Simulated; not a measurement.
# Li3GdBi2: settings compared

Input:

```yaml
crystal:
  lattice:
    - [4.572666, -0.155691, -0.004534]
    - [-2.421165, 4.1868, 0.047989]
    - [-0.007193, 0.083763, 7.448787]
  atoms:
    - { symbol: Li, position: [0.315019, 0.655619, 0.635129] }
    - { symbol: Li, position: [0.683957, 0.359622, 0.356948] }
    - { symbol: Li, position: [0.990584, 0.982809, 0.516518] }
    - { symbol: Gd, position: [0.0136, 0.992832, 0.99134], spin: 6.9 }
    - { symbol: Bi, position: [0.340269, 0.677557, 0.256222] }
    - { symbol: Bi, position: [0.670246, 0.336476, 0.762181] }
kpoints:
  mp_grid: { grid: [5, 5, 3], shift: [0.0, 0.5, 0.5] }
magnetization:
  spin_polarized: true
scf:
  occupations: { method: fermi_dirac, width: 0.0331 }
hamiltonian:
  pseudopotentials: { kind: paw }
  xc: pbe
basis:
  ecutwfc: 420
output:
  forces: true
  stress: true
  eigenvalues: true
```

The command:

```bash
dft run input.yaml --threads 1 --pin off --max-ram 2560MiB --backend cpu --events-out ev --progress --plain --runs-dir out
```

Origin of the cell: a strained cell with displaced atoms, so it need not be a known compound.

Output of this run (shortened):

```
SCF iter   1: F=—  HF=-34744.206704 eV  Δρ=2.24e-2  dr2=2.94e0  dr2_m=5.32e-2  M=6.778 μB ∫|m|=6.904 μB
SCF iter   2: F=—  HF=-34743.468764 eV  Δρ=1.18e-2  dr2=8.17e-1  dr2_m=3.82e-2  M=6.854 μB ∫|m|=6.932 μB  defer=125
SCF iter   3: F=—  HF=-34743.287222 eV  Δρ=6.41e-3  dr2=1.75e-1  dr2_m=2.18e-2  M=6.897 μB ∫|m|=6.965 μB  defer=126
SCF iter   4: F=—  HF=-34743.333219 eV  Δρ=5.26e-3  dr2=8.29e-2  dr2_m=7.79e-3  M=6.943 μB ∫|m|=7.027 μB  defer=126
SCF iter   5: F=—  HF=-34743.378668 eV  Δρ=1.34e-3  dr2=7.53e-3  dr2_m=4.54e-4  M=6.976 μB ∫|m|=7.115 μB  defer=126
[… 2 lines left out …]
SCF iter   8: F=—  HF=-34743.378605 eV  Δρ=4.10e-5  dr2=1.20e-5  dr2_m=6.98e-7  M=6.969 μB ∫|m|=7.122 μB  defer=123
SCF iter   9: F=—  HF=-34743.378606 eV  Δρ=1.94e-5  dr2=3.21e-6  dr2_m=1.02e-7  M=6.968 μB ∫|m|=7.122 μB  defer=123
SCF iter  10: F=—  HF=-34743.378606 eV  Δρ=3.99e-6  dr2=2.60e-7  dr2_m=2.39e-9  M=6.968 μB ∫|m|=7.122 μB  defer=123
SCF iter  11: F=—  HF=-34743.378605 eV  Δρ=6.35e-6  dr2=1.03e-7  dr2_m=1.32e-8  M=6.968 μB ∫|m|=7.122 μB  defer=123
SCF iter  12: F=-34743.378605 eV  HF=-34743.378605 eV  Δρ=2.29e-6  dr2=1.25e-8  dr2_m=1.49e-9  M=6.968 μB ∫|m|=7.122 μB
SCF 1 converged in 12 iterations: F = -34743.378605 eV  dr2 = 1.25e-8
SCF converged after 12 iterations
Magnetization: 6.9684 μB (31.9842 up, 25.0158 down)
Absolute magnetization: 7.1223 μB (∫|ρ↑−ρ↓|, with the PAW one-centre terms)
Spin contamination: 0.0309 ħ² per cell (⟨S²⟩ above its minimum at these occupations)
Per-site moments (μB) at R_I (Å): [(-0.004331, 1.099970), (-0.004778, 1.092645), (-0.001845, 1.138138), (6.909027, 1.259430), (-0.011384, 1.092645), (-0.012374, 1.099970)]
Free energy (F): -34743.378605 eV
Harris-Foulkes:  -34743.378605 eV  (|F-HF|=1.06e-8)
Internal energy: -34743.374555 eV  (E = F + TS)
E sigma→0 (E₀):  -34743.376580 eV
Entropy (-TS):   -0.004051 eV (-0.675 meV/atom)
Fermi energy:    8.754751 eV
--- Per-component energies (eV) ---
  E_band       = -543.757411
  E_kinetic    = 1074.400947
  E_local      = -6146.225156  (includes V_loc(G=0)·N_el)
  E_nonlocal   = 1309.181903
  E_hartree    = 2259.384698
  E_xc         = -566.199018
  E_vxc        = -581.308812  (∫ρ·V_xc dr)
  E_paw        = -27843.040555  (= ΣΔE_a)
  E_vpaw       = -718.581804  (= ΣTr[D̂ρ^β])
  E_aug_tail   = -0.000824  (compensation charges beyond the density's cutoff)
  E_ewald      = -4830.876549
  E_smearing   = -0.004051  (= −TS)
  Σ components = -34743.378605   (vs F -34743.378605, Δ=0.00e0)
[… 2 lines left out …]
  atom   2  Li    -0.182946    -0.306854     0.010978
  atom   3  Li     0.002838     0.141207    -0.212049
  atom   4  Gd    -0.362162     0.001635     0.765021
  atom   5  Bi     0.278620     0.106638    -0.295370
  atom   6  Bi     0.019178    -0.065222    -0.407220
  max |Σ_I F_I| component: 1.50e-5 eV/Å
--- Stress (GPa, compression-positive) ---
        2.421334       2.485231      -1.250871
        2.485231      -0.677908      -1.273545
       -1.250871      -1.273545       0.092879
  P = ⅓ Tr σ = 0.6121 GPa (6.121 kbar)
```

The same input was run again with these changes:

1. `scf.algorithm` default → direct_min
2. `hamiltonian.hubbard` default → { sites: [{ species: Gd, l: f, u_eff: 8.0 }], double_counting: fll }
3. `accuracy` default → low; `basis.ecutwfc` 420 → "600 eV"; `hamiltonian.dispersion` default → d3bjatm
4. `basis.ecutwfc` 420 → "20 eV"; `scf.max_iter` default → 50

```tsv
run	end	SCF iterations	P (GPa)	max force component (eV/Å)	moment (μB)	ΔE(σ→0) (meV/atom)
base	converged	12	0.61	0.765	6.97	0
1	converged	11	0.61	0.765	6.97	0.00
2	converged	10	0.55	0.773	7.01	–
3	converged	12	-1.56	0.762	6.97	–
4	input refused	0	–	–	–	–
```

Energies are compared only where functional, datasets, charge and starting cell are the same.


Caveats of the base run: f shells without a U or exact exchange are poorly placed; no spin-orbit coupling, though heavy elements are present; one start, so the magnetic state may not be the lowest; the k mesh is coarse if the cell is a metal.

Time of the base run: 58 s on 1 thread of Arm Neoverse V2, on a shared host, peak memory 0.58 GiB, from the program's own first density.
